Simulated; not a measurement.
Input, command and steps of a relaxation.

```yaml
crystal:
  lattice:
    - [0.0, 3.4789725827, 3.4789725827]
    - [3.4789725827, 0.0, 3.4789725827]
    - [3.4789725827, 3.4789725827, 0.0]
  atoms:
    - { symbol: K, position: [0.75, 0.75, 0.75] }
    - { symbol: K, position: [0.25, 0.25, 0.25] }
    - { symbol: Pt, position: [0.0, 0.0, 0.0] }
basis:
  ecutwfc: 420
kpoints:
  mp_grid: { grid: [8, 8, 8] }
hamiltonian:
  xc: pbe
scf:
  occupations: { method: gaussian, width: 0.02 }
output:
  forces: true
  stress: true
  eigenvalues: true
relax:
  adjacent_minimum: "off"
  f_tol: 0.008
  max_steps: 50
  cell: { stress_tol: 0.08, p_target: 10.0 }
```

```bash
dft run input.yaml --threads 1 --pin off --max-ram 1331MiB --backend cpu --events-out ev --progress --plain --runs-dir out
```

These are results of DFT PBE, scalar-relativistic, plane waves, PAW, not measurements.

Of 4 frames 3 are shown, positions in Å and forces in eV/Å; the SCF threshold varies from step to step. Steps run on the plane waves of an earlier cell, with a Pulay correction in the pressure. The basis is chosen afresh for the last frame, the zero of the energies, and at times for earlier ones too; energy and pressure step there, also at an unchanged geometry. The relaxation lowers the enthalpy F + PV at the target pressure, so the free energy itself can rise.

```xyz
3
Lattice="0.0000 3.4790 3.4790 3.4790 0.0000 3.4790 3.4790 3.4790 0.0000" Properties=species:S:1:pos:R:3:forces:R:3 pbc="T T T" step=1 free_energy_over_end_meV_per_atom=-59.79 pressure_GPa=8.09
K     5.2185    5.2185    5.2185    0.0000    0.0000    0.0000
K     1.7395    1.7395    1.7395    0.0000    0.0000    0.0000
Pt    0.0000    0.0000    0.0000    0.0000    0.0000    0.0000
3
Lattice="0.0000 3.4195 3.4195 3.4195 0.0000 3.4195 3.4195 3.4195 0.0000" Properties=species:S:1:pos:R:3:forces:R:3 pbc="T T T" step=2 free_energy_over_end_meV_per_atom=22.39 pressure_GPa=10.66
K     5.1293    5.1293    5.1293    0.0000    0.0000    0.0000
K     1.7098    1.7098    1.7098    0.0000    0.0000    0.0000
Pt    0.0000    0.0000    0.0000    0.0000    0.0000    0.0000
3
Lattice="0.0000 3.4344 3.4344 3.4344 0.0000 3.4344 3.4344 3.4344 0.0000" Properties=species:S:1:pos:R:3:forces:R:3 pbc="T T T" step=4 free_energy_over_end_meV_per_atom=0.00 pressure_GPa=9.97
K     5.1517    5.1517    5.1517    0.0000    0.0000    0.0000
K     1.7172    1.7172    1.7172    0.0000    0.0000    0.0000
Pt    0.0000    0.0000    0.0000    0.0000    0.0000    0.0000
```

Spin–orbit coupling is left out, which can shift energies with elements as heavy as these.

The run behind this (3 atoms in its input) took 16 s of wall time on one thread (processor not recorded). The program was a development build.
